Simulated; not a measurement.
The cell whose phonons are given is a generated cell of TaN: the first start was made by placing the elements on the sites of a structure type, and the end was not matched to a known phase here, so it may be hypothetical. Known forms of TaN include space group No. 225.

Phonons of a relaxed structure of TaN by density-functional perturbation theory (low response-accuracy setting, no LO–TO term) at Γ and zone-boundary points with q components 0 or ½ of the primitive reciprocal vectors. All values below come from r2SCAN (plane waves to 500 eV, PAW, scalar-relativistic). Γ-centred k-mesh 18×18×18, Fermi–Dirac smearing 0.05 eV. The values are rounded to 5 cm⁻¹; in metals and narrow-gap cells they move by 10 % and more with mesh and smearing.

```
CELL_PARAMETERS angstrom
      2.73463     0.00000     0.00000
      0.00000     2.73463     0.00000
      0.00000     0.00000     2.73463
ATOMIC_POSITIONS crystal
  Ta 0.00000 0.00000 0.00000
  N  0.50000 0.50000 0.50000
```

Space group Pm-3m (No. 221), CsCl type.

| q | wavenumbers (cm⁻¹; i marks imaginary) |
|---|---|
| Γ | 0 (×3), 295 (×3) |
| X (½, 0, 0) | 80 (×2), 235, 400 (×2), 535 |
| M (½, ½, 0) | 110, 190 (×2), 225, 500 (×2) |
| R (½, ½, ½) | 165 (×3), 535 (×3) |

**Question.** What do these wavenumbers say about the structure?

**Answer.** No instability shows at these points (nothing beyond 15i cm⁻¹, the threshold used here). Other wavevectors were not sampled, so this does not prove stability.

No spin polarisation in the result.
